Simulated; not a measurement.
PaS in the wurtzite structure

Method: PBE+U (U_eff = 3 eV on Pa 5f), scalar-relativistic; collinear spin; PAW, 420 eV, Γ-centred 6×6×2 mesh, 0.05 eV Gaussian smearing. The datasets are the program's generated set soft_2.

```
Pa S
1.0
     4.24987    0.00000    0.00000
    -2.12494    3.68050    0.00000
     0.00000    0.00000    8.08980
Pa S
2 2
Direct
  0.66667 0.33333 0.98216
  0.33333 0.66667 0.48216
  0.66667 0.33333 0.64304
  0.33333 0.66667 0.14304
```

This is a trial structure: such lanthanide and actinide compounds mostly take the rock-salt structure.

Starting moments: Pa 1.8 μB on each such atom, all parallel.

The open shells were started in several ways at this geometry.

Question: Which starts reach the lowest state found, and how high do the others end?
- carried from the relaxation
- from atoms, symmetry kept, no search for lower states
- from atoms, default search
- typed occupation matrices (real harmonics drawn at random), symmetry off
- from atoms, wider search

Answer: 
| start | above the lowest (meV/atom) | gap on the mesh (eV) | P (GPa) | largest spin moment (μB) | natural occupations | electrons by representation |
| --- | --- | --- | --- | --- | --- | --- |
| carried from the relaxation | 3.0 | metal | -0.3 | 1.57 | Pa1 up: 0.02 0.02 0.02 0.03 0.03 0.73 0.95; Pa1 down: 0.01 0.01 0.01 0.01 0.02 0.02 0.02; Pa2 up: 0.02 0.02 0.02 0.03 0.03 0.73 0.95; Pa2 down: 0.01 0.01 0.01 0.01 0.02 0.02 0.02 | 0.8 in A1, 0.9 in A2 |
| from atoms, symmetry kept, no search for lower states | 3.0 | metal | -0.3 | 1.57 | Pa1 up: 0.02 0.02 0.02 0.03 0.03 0.73 0.95; Pa1 down: 0.01 0.01 0.01 0.01 0.02 0.02 0.02; Pa2 up: 0.02 0.02 0.02 0.03 0.03 0.73 0.95; Pa2 down: 0.01 0.01 0.01 0.01 0.02 0.02 0.02 | 0.8 in A1, 0.9 in A2 |
| from atoms, default search | 3.0 | metal | -0.3 | 1.57 | Pa1 up: 0.02 0.02 0.02 0.03 0.03 0.73 0.95; Pa1 down: 0.01 0.01 0.01 0.01 0.02 0.02 0.02; Pa2 up: 0.02 0.02 0.02 0.03 0.03 0.73 0.95; Pa2 down: 0.01 0.01 0.01 0.01 0.02 0.02 0.02 | 0.8 in A1, 0.9 in A2 |
| typed occupation matrices (real harmonics drawn at random), symmetry off | 0.0 | metal | -0.3 | 1.57 | Pa1 up: 0.02 0.02 0.02 0.03 0.03 0.72 0.95; Pa1 down: 0.01 0.01 0.01 0.01 0.02 0.02 0.02; Pa2 up: 0.02 0.02 0.02 0.03 0.03 0.68 0.97; Pa2 down: 0.01 0.01 0.01 0.01 0.02 0.02 0.02 | 0.7 in A1, 0.9 in A2 |
| from atoms, wider search | 3.0 | metal | -0.3 | 1.57 | Pa1 up: 0.02 0.02 0.02 0.03 0.03 0.73 0.95; Pa1 down: 0.01 0.01 0.01 0.01 0.02 0.02 0.02; Pa2 up: 0.02 0.02 0.02 0.03 0.03 0.73 0.95; Pa2 down: 0.01 0.01 0.01 0.01 0.02 0.02 0.02 | 0.8 in A1, 0.9 in A2 |

1 of 5 starts end within 2 meV/atom of the lowest state.

Representations are the program's labels for the first open shell's part-filled spin channel, by the site's point group or the nearest higher one; shares under 0.25 are left out.

Of the lowest state: Open d and f shells can converge to several self-consistent states; each row is the one that its run reached. These numbers lack spin–orbit coupling. The typed orbital occupations weren't kept. Site moments are of spin, integrated over atomic spheres. Outside insulating oxides and halides a U of this size tends to overlocalise the f electrons and swell the cell by several per cent or more; the magnetism that it makes in a metal isn't a prediction either. The k-mesh is coarse, so small energy differences aren't converged.

Timing: 6 of the runs behind this (inputs of 4 atoms) took 7.3 s to 2.9 min of wall time each (median 35 s), on 2 threads (processor not recorded). The program was a development build.
